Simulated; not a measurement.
Input file for the unnamed code:

Unnamed-code input:
```yaml
crystal:
  lattice:
    - [5.273, 0.0, 0.0]
    - [0.0, 5.273, 0.0]
    - [0.0, 0.0, 5.273]
  atoms:
    - { symbol: Sn, position: [0.0, 0.0, 0.0] }
    - { symbol: Sn, position: [0.5, 0.5, 0.5] }
    - { symbol: Nb, position: [0.25, 0.0, 0.5] }
    - { symbol: Nb, position: [0.5, 0.75, 0.0] }
    - { symbol: Nb, position: [0.75, 0.0, 0.5] }
    - { symbol: Nb, position: [0.5, 0.25, 0.0] }
    - { symbol: Nb, position: [0.0, 0.5, 0.75] }
    - { symbol: Nb, position: [0.0, 0.5, 0.25] }
kpoints:
  mp_grid: { grid: [6, 6, 6] }
basis: { xc_grid: 2 }
hamiltonian:
  xc: lda
  pseudopotentials: { kind: paw }
scf:
  occupations: { method: gaussian, width: 0.1 }
relax:
  f_tol: 0.02
  max_steps: 150
  cell: {}
output: { eigenvalues: true }
```

Output (shortened):

```
Relaxation: its limit of steps is 150 (relax.max_steps)
Pseudopotentials: kind: paw
Pseudopotential: Sn, paw, valence charge 14
Pseudopotential: Nb, paw, valence charge 13
Functional definition: SPW92
Crystal: 8 atoms, lattice volume = 146.613 Å³
Basis set: ecut = 420 eV, 2897 PW (Γ), exchange–correlation on 72×72×72 points (8 copies of the dense FFT grid, shifted against one another)
Bands: 64, of which v1, the nominal top of the filled ones, is band 53 counted from 1 (52 counted from 0)
Symmetry: 48 space group operations
Space group: Pm-3n (ITA 223), of the structure as read, at distance tolerance 5.3e-5 Å
k-points: 20 of 216
PAW frozen core: Sn, regenerated for the run's functional, and the local potential with it
PAW frozen core: Nb, regenerated for the run's functional, and the local potential with it
Initial wavefunctions: pseudopotential atomic-orbital guess
Eigensolver: davidson
Functional: x = slater, c = lda
all-band conjugate gradients solve this SCF's bands
SCF 1 converged in 6 iterations: F = -38416.327645 eV  dr2 = 2.25e-8
relax step   1: F+E_penalty+E_count = -38416.32764545 eV  Δ(F+E_penalty+E_count) = +0.000e0 eV  max|allowed force component| = 1.901e-17 eV/Å  Δτ_max = 0.0000 Å  P = -5.270 GPa  Ω = 146.613 Å³  (6 SCF iters, dr2 threshold 1.00e-7 eV, accepted)
density extrapolation: transplant  |δρ|_rms = 5.014e-2 e/Å³  SAD shift = 1.284e-1 e/Å³
Crystal: 8 atoms, lattice volume = 129.544 Å³
Basis set: ecut = 420 eV, 2517 PW (Γ), exchange–correlation on 72×72×72 points (8 copies of the dense FFT grid, shifted against one another)
Initial density: handed on by an earlier stage of this run
Initial wavefunctions: those handed on with the density
the search or the solves at the SCF's close seem to have found levels that the self-consistency loop had missed (the run counts 1) …
SCF 2 converged in 6 iterations: F = -38415.636936 eV  dr2 = 2.75e-8
relax step   2: F+E_penalty+E_count = -38415.63693647 eV  Δ(F+E_penalty+E_count) = +6.907e-1 eV  max|allowed force component| = 6.946e-17 eV/Å  Δτ_max = 0.0000 Å  P = +21.022 GPa  Ω = 129.544 Å³  energy of the carried Pulay correction = +4.434e-3 eV  (6 SCF …
density extrapolation: transplant  |δρ|_rms = 5.237e-2 e/Å³  SAD shift = 1.022e-1 e/Å³
Crystal: 8 atoms, lattice volume = 142.842 Å³
Basis set: ecut = 420 eV, 2801 PW (Γ), exchange–correlation on 72×72×72 points (8 copies of the dense FFT grid, shifted against one another)
SCF 3 converged in 8 iterations: F = -38416.400938 eV  dr2 = 2.47e-11
relax step   3: F+E_penalty+E_count = -38416.40093803 eV  Δ(F+E_penalty+E_count) = -7.329e-2 eV  max|allowed force component| = 4.973e-17 eV/Å  Δτ_max = 0.0000 Å  P = -0.776 GPa  Ω = 142.842 Å³  energy of the carried Pulay correction = +9.345e-4 eV  (8 SCF iters, accepted)
density extrapolation: transplant  |δρ|_rms = 5.065e-2 e/Å³  SAD shift = 4.195e-3 e/Å³
Crystal: 8 atoms, lattice volume = 142.253 Å³
SCF 4 converged in 6 iterations: F = -38416.402547 eV  dr2 = 2.71e-11
relax step   4: F+E_penalty+E_count = -38416.40254722 eV  Δ(F+E_penalty+E_count) = -1.609e-3 eV  max|allowed force component| = 2.465e-17 eV/Å  Δτ_max = 0.0000 Å  P = -0.016 GPa  Ω = 142.253 Å³  energy of the carried Pulay correction = +1.083e-3 eV  (6 SCF …
Crystal: 8 atoms, lattice volume = 142.253 Å³
Initial wavefunctions: pseudopotential atomic-orbital guess (no wavefunctions were taken with the density)
SCF 5 converged in 9 iterations: F = -38416.401482 eV  dr2 = 5.11e-17
relax step   5: F+E_penalty+E_count = -38416.40148207 eV  Δ(F+E_penalty+E_count) = +1.065e-3 eV  max|allowed force component| = 2.284e-17 eV/Å  Δτ_max = 0.0000 Å  P = -0.020 GPa  Ω = 142.253 Å³  stress off target by 1.96e-2 GPa  SCF on the basis re-selected …
SCF converged after 9 iterations
Stability not checked: this state was not tested for a lower state beside it, because too few of the mixer's solves of this state at the end of the SCF gave a …
Free energy (F): -38416.401482 eV
Harris-Foulkes:  -38416.401482 eV  (|F-HF|=7.28e-12)
Internal energy: -38416.333237 eV  (E = F + TS)
E sigma→0 (E₀):  -38416.367359 eV
Entropy (-TS):   -0.068245 eV (-8.531 meV/atom)
Fermi energy:    17.707772 eV
--- Per-component energies (eV) ---
  E_band       = -382.842928
  E_kinetic    = 2764.129209
  E_local      = -5246.514008  (includes V_loc(G=0)·N_el)
  E_nonlocal   = 695.183970
  E_hartree    = 2137.206356
  E_xc         = -1809.749812
  E_vxc        = -1480.403570  (∫ρ·V_xc dr)
  E_paw        = -25789.481423  (= ΣΔE_a)
  E_vpaw       = -1389.651264  (= ΣTr[D̂ρ^β])
  E_aug_tail   = 0.000023  (compensation charges beyond the density's cutoff)
  E_ewald      = -11170.511515
  E_core_change = 3.403963  (= ΣΔE_core)
  E_smearing   = -0.068245  (= −TS)
  E_closure    = 0.000000  (closes the sum)
  Σ components = -38416.401482   (vs F -38416.401482, Δ=0.00e0)
--- Forces (eV/Å), atoms counted from 1 ---
  atom   1  Sn     0.00000000     0.00000000     0.00000000
  atom   2  Sn     0.00000000     0.00000000     0.00000000
  atom   3  Nb     0.00000000     0.00000000     0.00000000
  atom   4  Nb     0.00000000     0.00000000     0.00000000
  atom   5  Nb     0.00000000     0.00000000     0.00000000
  atom   6  Nb     0.00000000     0.00000000     0.00000000
  atom   7  Nb     0.00000000     0.00000000     0.00000000
  atom   8  Nb     0.00000000     0.00000000     0.00000000
  max |Σ_I F_I| component: 8.46e-18 eV/Å
--- Stress (GPa, compression-positive) ---
       -0.019590       0.000000       0.000000
        0.000000      -0.019590       0.000000
        0.000000       0.000000      -0.019590
  P = ⅓ Tr σ = -0.0196 GPa (-0.196 kbar)
  The stress holds the Pulay correction. Without it, at fixed plane waves, as pw.x and ABINIT print it: P = -0.0613 GPa
  The stress includes an estimate of the error left by incomplete SCF convergence (largest component  0.0000 GPa; it does not cover the PAW one-centre terms).
--- Band table (eV; the first three rows and the last of 20) ---
  k-point 0: bands = ["-36.6556", "-36.5687", "-36.5687", "-36.3134", "-36.3134", "-36.3134", "-13.7575", "-13.7575", "-13.5885", "-12.9482", "-12.9482", "-12.9482", "-12.5414", "-12.5414", "-12.5414", "-12.5132", "-12.5132", "-12.5132", "-12.4090", …
  k-point 1: bands = ["-36.6462", "-36.5730", "-36.5557", "-36.3326", "-36.3134", "-36.3134", "-13.7527", "-13.7060", "-13.5335", "-12.9452", "-12.9452", "-12.9157", "-12.5777", "-12.5777", "-12.5419", "-12.5326", "-12.4696", "-12.4696", "-12.4184", …
  k-point 2: bands = ["-36.6252", "-36.5853", "-36.5151", "-36.3840", "-36.3135", "-36.3135", "-13.7387", "-13.6963", "-13.2400", "-12.9398", "-12.9398", "-12.8313", "-12.6197", "-12.6029", "-12.6029", "-12.5086", "-12.4472", "-12.4472", "-12.4424", …
  k-point 19: bands = ["-36.4578", "-36.4578", "-36.4578", "-36.4578", "-36.4578", "-36.4578", "-12.8784", "-12.8784", "-12.8448", "-12.8448", "-12.8448", "-12.8448", "-12.8448", "-12.8448", "-12.5326", "-12.5326", "-12.5326", "-12.5326", "-12.5326", …
  band table: 64 of 64 bands, residual norms ≤ 1.0e-3 eV
--- Relaxed structure (4 steps of the walk, 3 accepted, 1 SCFs on fresh bases) ---
  F+E_penalty+E_count = -38416.40148207 eV   max|allowed force component| = 2.284e-17 eV/Å   (the final SCF, on the basis selected at the relaxed cell)
to start a new deck from the relaxed geometry:
  cell:  # Å, volume = 142.2526 Å³
    - [5.220195141501638, 0.0, 0.0]
    - [0.0, 5.220195141501638, 0.0]
    - [0.0, 0.0, 5.220195141501638]
  atoms:
    - { symbol: Sn, position: [0.0, 0.0, 0.0] }
    - { symbol: Sn, position: [0.49999999999999994, 0.49999999999999994, 0.49999999999999994] }
    - { symbol: Nb, position: [0.24999999999999997, 0.0, 0.49999999999999994] }
    - { symbol: Nb, position: [0.49999999999999994, 0.7499999999999999, 0.0] }
    - { symbol: Nb, position: [0.7499999999999999, 0.0, 0.49999999999999994] }
    - { symbol: Nb, position: [0.49999999999999994, 0.24999999999999997, 0.0] }
    - { symbol: Nb, position: [0.0, 0.49999999999999994, 0.7499999999999999] }
    - { symbol: Nb, position: [0.0, 0.49999999999999994, 0.24999999999999997] }
```

Cost: around 26 core-seconds (rough) on shared cores.

Symmetry was held in the LDA relaxation. No spin polarisation was allowed. Spin–orbit coupling is left out wherever it is not named.

Potentials: the later of the program's two PAW sets.

The unnamed code is a plane-wave DFT program.
